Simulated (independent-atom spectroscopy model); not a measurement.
Calculated with the Sherman equation for a thick sample under monochromatic light: primary fluorescence only, ideal detector. Only a fixed set of main lines is modelled (Kα, Kβ; from Sc Lℓ, Lη, Lα, Lβ1-4,6,15, Lγ1-3; from Gd Mα and Mβ, which are rough), and Siegbahn partners within 80 eV are merged at their weighted mean. Lines under 1 keV or 0.3 % are left out. Conditions: 17.479 keV photons, incidence 60°, take-off 40° from the surface.

Q: Every element of the compound shows at least one peak. Which elements are present, and in what ratio?

| energy (keV) | relative intensity |
| --- | --- |
| 2.166 | 0.63 |
| 5.895 | 100.0 |
| 6.490 | 16.9 |

A: Mn₂Nb. Assignments: 2.166 Nb Lα1,2, 5.895 Mn Kα1,2, 6.490 Mn Kβ1,3. In a thick sample the intensity ratios also depend on absorption in the matrix, so the composition follows only by matching a full calculation.
